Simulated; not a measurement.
# Is this Ga2PN stable against decomposition?

Theory: DFT PBE, scalar-relativistic, plane waves, PAW. All cells share a 420 eV cutoff and Γ-centred k meshes spaced about 0.3 Å⁻¹ or finer (0.25 for metals, 2π included). No spin polarisation.

The zero of energy is the elements' standard structures at the same level (N₂ as a molecule); no fitted shifts are applied. The references include black phosphorus.

All energies are static (0 K, no zero-point motion). The reference form of P is held partly by dispersion forces, which this level lacks.

The competitors are the elements and 3 reference phases of this chemical system (from databases or known types: GaN, GaP, P3N5), relaxed at the same level; other known phases may be missing.

The candidate was reached from: a cell proposed by chemical analogy.

Space group I-42d (No. 122). a = 5.046 Å, b = 5.046 Å, c = 9.900 Å, α = 90.00°, β = 90.00°, γ = 90.00°
```json
{"atom": "Ga", "site": "8d", "symmetry": ".2.", "x": "0.2500", "y": "0.1923", "z": "0.3750"}
{"atom": "P", "site": "4a", "symmetry": "-4..", "x": "0.0000", "y": "0.0000", "z": "0.0000"}
{"atom": "N", "site": "4b", "symmetry": "-4..", "x": "0.5000", "y": "0.5000", "z": "0.0000"}
```

Question: Where does it stand against these competitors?

Answer: Not stable. Its formation energy is -0.300 eV/atom. The lowest competing mixture at this composition is this:

```json
{"phase": "GaN", "space group": "P6_3mc (No. 186)", "source": "Materials Project", "share of atoms": "0.5000", "ΔE_f (eV/atom)": "-0.443"}
{"phase": "GaP", "space group": "F-43m (No. 216)", "source": "Materials Project", "share of atoms": "0.5000", "ΔE_f (eV/atom)": "-0.432"}
```

The mixture lies at -0.438 eV/atom, and the candidate lies 138 meV/atom above it (137 meV/atom from unrounded values). The candidate matches no cell in the subsets of the Crystallography Open Database and the Materials Project at hand. It is metastable at best. Phonons aren't part of this comparison.
